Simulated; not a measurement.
Notes on Zn2Sn2As3C

```xyz
8
Lattice="-0.0152 5.5850 0.0091 5.6532 -0.0152 0.0012 2.8178 2.7758 -5.6160" Properties=species:S:1:pos:R:3 pbc="T T T"
Sn    5.5024    5.5776   -5.4399
Sn    5.6222    2.8412   -2.9907
As    4.1363    3.9722   -4.2614
C     1.3452    4.2485   -1.3942
As    7.1003    7.0143   -4.1768
As    4.2038    1.2311   -1.5023
Zn    0.1718    0.2190   -0.1045
Zn    2.8898    5.6200   -2.7564
```

Single point with r2SCAN, no spin polarisation. Cutoff 500 eV, PAW datasets, 4×4×3 (shifted by 0, 0.5, 0 steps) k mesh, fermi-dirac filling (width 0.1 eV).

Task: What is the formation energy?

Result: 0.64 eV an atom against the elements' usual phases (free molecules for gases, crystals otherwise, with no correction for O₂ or N₂), so at this geometry it isn't bound against them. Relaxing would lower it.

Task: Describe some of the short contacts.

Result: As–Zn at 2.10 Å: least valence density 0.78 e/Å³ and ELF 0.51 there. Sn–As at 2.26 Å: least valence density 0.77 e/Å³ and ELF 0.59 there. C–Zn at 2.35 Å: least valence density 0.35 e/Å³ and ELF 0.31 there. These are pseudo-fields; inside the PAW spheres they differ from the all-electron ones.

Task: Is there a gap?

Result: It is a metal, with about 3.8 states/eV a cell as the mean within 0.25 eV of the Fermi level, mostly C p (51 %) and As p (33 %).

Task: Which atom feels the largest force, and which way?

Result: The largest is on Sn2: 6.46 eV/Å, components (2.92, 0.07, 5.77). It makes 143° with the line to a nearest neighbour, As3 at 2.26 Å, pointing away from it.

Origin: a cell with a point defect, so it need not be a known compound. Caveats: many states at the Fermi level without spin polarisation, so a magnetic state may lie lower; the k mesh is coarse if the cell is a metal; atoms or cell far from equilibrium.

Timing: the run behind this (8 atoms in its input) took 97 s on 2 threads (processor not recorded). The program was a development build.
